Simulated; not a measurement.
## Is this Ti2Al stable against decomposition?

Level of theory: DFT PBE, scalar-relativistic, plane waves, PAW. All cells share a 420 eV cutoff and Γ-centred k meshes spaced at most about 0.3 Å⁻¹ (about 0.25 or finer for metals, 2π included). No spin polarisation.

Formation energies are uncorrected and refer to the elements' standard structures at the same level.

Temperature and zero-point effects are left out.

The competitors are the elements and 7 reference phases of this chemical system (from databases or known types: Ti2Al, Ti3Al, Ti3Al5, Ti5Al11, TiAl, TiAl2, TiAl3), relaxed at the same level; other known phases may be missing.

The candidate was reached from: a relaxed cell, shaken at random and relaxed again.

```
Ti Al
1.0
     1.46637    0.84661    6.91060
    -1.46637    0.84661    6.91060
     0.00000   -1.69321    6.91060
Ti Al
2 1
Direct
  0.61272 0.61272 0.61272
  0.83719 0.83719 0.83719
  0.05822 0.05822 0.05822
```

Question: Into what would it decompose?

Answer: Its formation energy is -0.170 eV/atom. The lowest competing mixture at this composition is this:

```json
{"phase": "TiAl", "space group": "P4/mmm (No. 123)", "source": "COD", "share of atoms": "0.3333", "ΔE_f (eV/atom)": "-0.406"}
{"phase": "Ti3Al", "space group": "P6_3/mmc (No. 194)", "source": "COD", "share of atoms": "0.6667", "ΔE_f (eV/atom)": "-0.280"}
```

The mixture lies at -0.322 eV/atom, and the candidate lies 152 meV/atom above it (151 meV/atom from unrounded values). The candidate matches no cell in the subsets of the Crystallography Open Database and the Materials Project at hand. It is metastable at best. Whether it is a true minimum wasn't tested by phonons.
